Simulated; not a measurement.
# Relaxed lattice of SnBi₃ against the dispersion correction

Method: plane-wave DFT with PAW (420 eV, 500 eV for r²SCAN). Each run relaxes cell and atoms to zero pressure from this start:

```
Sn Bi
1.0
    -2.35058    2.35058    5.66404
     2.35058   -2.35058    5.66404
     2.35058    2.35058   -5.66404
Sn Bi
1 3
Direct
  0.00000 0.00000 0.00000
  0.50000 0.50000 0.00000
  0.25000 0.75000 0.50000
  0.75000 0.25000 0.50000
```

The Γ-centred k-mesh is 12×12×12 and the occupation rule is Gaussian smearing, 0.1 eV. The spin treatment is unpolarised.

Lengths are those of the conventional cell, space group I4/mmm.

Q: Order by relaxed volume, smallest first.
A. r2SCAN, none
B. PBEsol, D3(BJ)+ATM
C. PBEsol, D4
D. r2SCAN, rVV10
E. PBEsol, none
F. PBEsol, D3(BJ)

A: F (28.16 Å³/atom), B (28.31 Å³/atom), C (28.76 Å³/atom), E (29.62 Å³/atom), D (30.30 Å³/atom), A (30.91 Å³/atom).

```csv
dispersion correction,a (Å),c (Å),volume (Å³/atom),gap on mesh (eV)
"PBEsol, none",4.657,10.925,29.62,metal
"PBEsol, D3(BJ)",4.597,10.659,28.16,metal
"PBEsol, D3(BJ)+ATM",4.604,10.686,28.31,metal
"PBEsol, D4",4.623,10.765,28.76,metal
"r2SCAN, none",4.664,11.367,30.91,metal
"r2SCAN, rVV10",4.642,11.248,30.30,metal
```

Cost: 6 runs of about 33 core-minutes in all, on Intel Xeon Processor @ 2.70GHz (shared hosts).